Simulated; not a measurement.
Total density of states per atom from r²SCAN+D4 in a plane-wave PAW code, in 0.25 eV bins, energy from the Fermi level:

(E (eV), states/eV/atom): (-7.85, 0.15); (-7.60, 0.53); (-7.35, 0.24); (-7.10, 0.18); (-6.85, 0.15); (-6.60, 0.13); (-6.35, 0.15); (-6.10, 0.34); (-5.85, 0.10); (-5.60, 0.05); (-5.35, 0.12); (-5.10, 0.20); (-4.85, 0.25); (-4.60, 0.23); (-4.35, 0.63); (-4.10, 0.55); (-3.85, 0.66); (-3.60, 0.63); (-3.35, 0.59); (-3.10, 0.69); (-2.85, 0.58); (-2.60, 0.44); (-2.35, 0.42); (-2.10, 0.54); (-1.85, 0.29); (-1.60, 0.89); (-1.35, 0.71); (-1.10, 1.08); (-0.85, 0.71); (-0.60, 0.60); (-0.35, 0.18); (-0.10, 0.17); (0.15, 0.21); (0.40, 0.12); (0.65, 0.08); (0.90, 0.09); (1.15, 0.17); (1.40, 0.15); (1.65, 0.17); (1.90, 0.42); (2.15, 0.37); (2.40, 0.29); (2.65, 0.58); (2.90, 0.90); (3.15, 0.63); (3.40, 0.74); (3.65, 0.77); (3.90, 0.73); (4.15, 1.17); (4.40, 1.06); (4.65, 0.72)

**Question.** Pick the material that matches.
(A) ScAs4Ge2, MA2Z4 (octahedral core, outer Z over the far inner Z)-type layer
(B) ScP4Si2, MA2Z4 (octahedral core, outer Z over the far inner Z)-type layer
(C) TiP4Si2, MA2Z4 (octahedral core, outer Z over the far inner Z)-type layer
(D) TaP4Si2, MA2Z4 (prismatic core, outer Z over the empty site)-type layer

**Answer.** B, ScP4Si2, MA2Z4 (octahedral core, outer Z over the far inner Z)-type layer

Space group P-3m1 (MA2Z4 (octahedral core, outer Z over the far inner Z)-type). The layer was typed in or built on a layer type; whether it exists free-standing was not checked. The r²SCAN+D4 relaxation kept the symmetry of its start; whether a distortion lowers the energy is not shown. The workflow began spin-polarised and lost its moments. The cell computed holds one magnetic atom, so no antiferromagnetic order was within reach.

Potentials: the later of the program's two PAW sets.
